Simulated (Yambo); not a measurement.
```
WSe2
1.0
    3.27127     0.00000     0.00000
   -1.63563     2.83300     0.00000
    0.00000     0.00000    16.30000
Se W
2 1
Cartesian
  0.00000   0.00000  -1.67294
  0.00000   0.00000   1.67294
  0.00000   1.88867   0.00000
```

The layer was cut from Materials Project entry mp-1821 and relaxed with PBEsol in a cell 16.3 Å high, with the Coulomb interaction truncated along z.

Question: Where are the main features of Im α from RPA with local fields on PBE bands (Yambo; 24×24×1 mesh, 51 bands, 2 Ry local-field block, 0.2 eV broadening; field along x)?

Answer: Peaks at 2.8 eV (11), 3.8 eV (9.2), 10.8 eV (2.3), heights in brackets (Å). α is the in-plane polarisability per area of the layer, a length; absorbance is 4πω Im α/c. Structure narrower than a few tenths of an eV can come from the finite k mesh. Convergence of the RPA response with its 24×24×1 mesh was not tested. No excitonic effects at this level. Without spin-orbit coupling, band edges of such heavy elements can be off by tenths of an eV.
